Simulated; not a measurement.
A run. Input:

Input:
```yaml
crystal:
  lattice:
    - [0.0, 3.0206012903, 3.0206012903]
    - [3.0206012903, 0.0, 3.0206012903]
    - [3.0206012903, 3.0206012903, 0.0]
  atoms:
    - { symbol: Ag, position: [0.0, 0.0, 0.0] }
    - { symbol: Ag, position: [0.25, 0.25, 0.25] }
kpoints:
  mp_grid: { grid: [12, 12, 12] }
  band_path:
    path:
      - [[0.0, 0.0, 0.0], [0.5, 0.0, 0.5], [0.625, 0.25, 0.625]]  # Γ-X-U
      - [[0.375, 0.375, 0.75], [0.0, 0.0, 0.0], [0.5, 0.5, 0.5], [0.5, 0.25, 0.75], [0.5, 0.0, 0.5]]  # K-Γ-L-W-X
    npoints: 18
basis: { xc_grid: 2 }
hamiltonian:
  xc: pbesol
  pseudopotentials: { paw: { folder: ./paw }, kind: paw }
scf:
  n_extra_bands: 8
  convergence: { dr2_threshold: 0.0000000001 }
  occupations: { method: gaussian, width: 0.1 }
checkpoint: { write: metal.run }
output:
  forces: true
  stress: true
  eigenvalues: true
  cutoff_correction: 700 eV
  dos:
    e_range: [-15.0, 12.0]
    de: 0.05
    nscf_kmesh: { grid: [18, 18, 18] }
    projected: { site_lists: { cell: [Ag] } }
```

Output (shortened):

```
Pseudopotential: Ag, paw, valence charge 19
Functional definition: PBEsol
Crystal: 2 atoms, lattice volume = 55.120 Å³
Basis set: ecut = 420 eV, 1067 PW (Γ), exchange–correlation on 60×60×60 points (8 copies of the dense FFT grid, shifted against one another)
Bands: 27, of which v1, the nominal top of the filled ones, is band 19 counted from 1 (18 counted from 0)
Symmetry: 48 space group operations
Space group: Fd-3m (ITA 227), of the structure as read, at distance tolerance 3.8e-5 Å
k-points: 72 of 1728
SCF iter   1: F=—  HF=-15042.962347 eV  |F-HF|=—  |Δ(HF+E_count)|=         —  Δρ=4.61e-2  dr2=1.28e0  ethr=3.10e-3  ⟨swp⟩=5.8  Hψ=8084  notcnv=0  defer=25
preconditioner: auto → none
SCF iter   2: F=—  HF=-15042.660759 eV  |F-HF|=—  |Δ(HF+E_count)|=   3.02e-1  Δρ=1.32e-2  dr2=9.50e-2  ethr=3.10e-3  ⟨swp⟩=3.0  Hψ=3678  notcnv=0  defer=193
SCF iter   3: F=—  HF=-15042.633674 eV  |F-HF|=—  |Δ(HF+E_count)|=   2.71e-2  Δρ=4.30e-3  dr2=5.49e-3  ethr=2.50e-4  ⟨swp⟩=2.3  Hψ=2497  notcnv=0  defer=193
SCF iter   4: F=—  HF=-15042.634043 eV  |F-HF|=—  |Δ(HF+E_count)|=   3.69e-4  Δρ=8.17e-4  dr2=3.20e-4  ethr=1.45e-5  ⟨swp⟩=2.9  Hψ=3328  notcnv=0  defer=193
SCF iter   5: F=—  HF=-15042.634043 eV  |F-HF|=—  |Δ(HF+E_count)|=   4.26e-7  Δρ=8.83e-5  dr2=3.24e-6  ethr=8.42e-7  ⟨swp⟩=2.9  Hψ=3025  notcnv=0  defer=193
SCF iter   6: F=—  HF=-15042.634041 eV  |F-HF|=—  |Δ(HF+E_count)|=   2.69e-6  Δρ=1.07e-5  dr2=6.50e-8  ethr=8.53e-9  ⟨swp⟩=2.0  Hψ=2802  notcnv=0  defer=193
SCF iter   7: F=—  HF=-15042.634041 eV  |F-HF|=—  |Δ(HF+E_count)|=   2.05e-8  Δρ=5.59e-7  dr2=2.44e-10  ethr=1.71e-10  ⟨swp⟩=2.0  Hψ=2539  notcnv=0  defer=193
SCF iter   8: F=-15042.634041 eV  HF=-15042.634041 eV  |F-HF|=7.28e-12  |Δ(HF+E_count)|=  1.06e-10  Δρ=5.07e-8  dr2=9.32e-13  ethr=1.00e-12  ⟨swp⟩=9.8  Hψ=8837  notcnv=0
SCF 1 converged in 8 iterations: F = -15042.634041 eV  dr2 = 9.32e-13
NSCF: frozen V_eff on 110 k-points
NSCF: frozen V_eff on 195 k-points
SCF converged after 8 iterations
Free energy (F): -15042.634041 eV
Harris-Foulkes:  -15042.634041 eV  (|F-HF|=7.28e-12)
Internal energy: -15042.631299 eV  (E = F + TS)
E sigma→0 (E₀):  -15042.632670 eV
Entropy (-TS):   -0.002741 eV (-1.371 meV/atom)
Estimated correction to a cutoff of 700 eV: -0.004477 eV
Fermi energy:    8.570237 eV
--- Per-component energies (eV) ---
  E_band       = -778.576025
  E_kinetic    = 936.783354
  E_local      = -6264.586557  (includes V_loc(G=0)·N_el)
  E_nonlocal   = 70.954456
  E_hartree    = 2941.306207
  E_xc         = -313.313501
  E_vxc        = -397.960169  (∫ρ·V_xc dr)
  E_paw        = -7779.244786  (= ΣΔE_a)
  E_vpaw       = -1006.380378  (= ΣTr[D̂ρ^β])
  E_aug_tail   = 0.000764  (compensation charges beyond the density's cutoff)
  E_ewald      = -4635.176716
  E_core_change = 0.645480  (= ΣΔE_core)
  E_smearing   = -0.002741  (= −TS)
  E_closure    =  0.000000  (closes the sum)
  Σ components = -15042.634041   (vs F -15042.634041, Δ=0.00e0)
  [band-id]    e_kinetic+e_local+e_nonlocal+2·e_hartree+e_vxc+e_vpaw+e_augmentation_tail = -778.576116   (vs E_band -778.576025, Δ=-9.14e-5)
--- Forces (eV/Å), atoms counted from 1 ---
  atom   1  Ag     0.00000000     0.00000000     0.00000000
  atom   2  Ag     0.00000000     0.00000000     0.00000000
  max |Σ_I F_I| component: 4.63e-18 eV/Å
--- Stress (GPa, compression-positive) ---
        0.006180       0.000000       0.000000
        0.000000       0.006180       0.000000
        0.000000       0.000000       0.006180
  P = ⅓ Tr σ = 0.0062 GPa (0.062 kbar)
--- Band table (eV; the first three rows and the last of 72) ---
  k-point 0: bands = ["-82.7676", "-82.7205", "-46.3257", "-46.3257", "-46.3257", "-46.1834", "-46.1834", "-46.1834", "3.4942", "3.8802", "3.8802", "3.8848", "3.8848", "3.8848", "5.3175", "5.3175", "5.3175", "5.9897", "5.9897", "17.5730", "17.5730", …
  k-point 1: bands = ["-82.7670", "-82.7211", "-46.3266", "-46.3266", "-46.3250", "-46.1841", "-46.1825", "-46.1825", "3.5759", "3.7928", "3.7928", "3.8877", "3.9904", "3.9904", "5.3086", "5.3086", "5.3087", "5.9931", "5.9931", "15.9538", "17.0533", …
  k-point 2: bands = ["-82.7653", "-82.7228", "-46.3289", "-46.3289", "-46.3232", "-46.1861", "-46.1801", "-46.1801", "3.7365", "3.7365", "3.7720", "3.9265", "4.0907", "4.0907", "5.2953", "5.2953", "5.3097", "5.9980", "5.9980", "14.0280", "16.3842", …
  k-point 71: bands = ["-82.7441", "-82.7441", "-46.3501", "-46.3501", "-46.2549", "-46.2549", "-46.1593", "-46.1593", "3.5382", "3.5382", "4.2009", "4.2009", "4.6735", "4.6735", "4.9539", "4.9539", "6.1981", "6.1981", "9.0694", "9.0694", "10.8548", …
```

Cost: roughly 19 core-seconds on shared cores.

The start of the workflow was typed in or built on a structure type; neither database checked (COD, Materials Project) lists it. It is not the phase usual at ambient conditions (space group No. 225). The cell was relaxed with PBEsol under the symmetry of its start. At this level the phase is mechanically unstable. No spin polarisation was allowed. Spin–orbit coupling is left out wherever it is not named.

Potentials: the earlier of the program's two PAW sets. The files were generated under PBE; for other functionals the program regenerates the frozen cores, and for LDA and PBEsol the local potential too.

The program is a plane-wave DFT code.
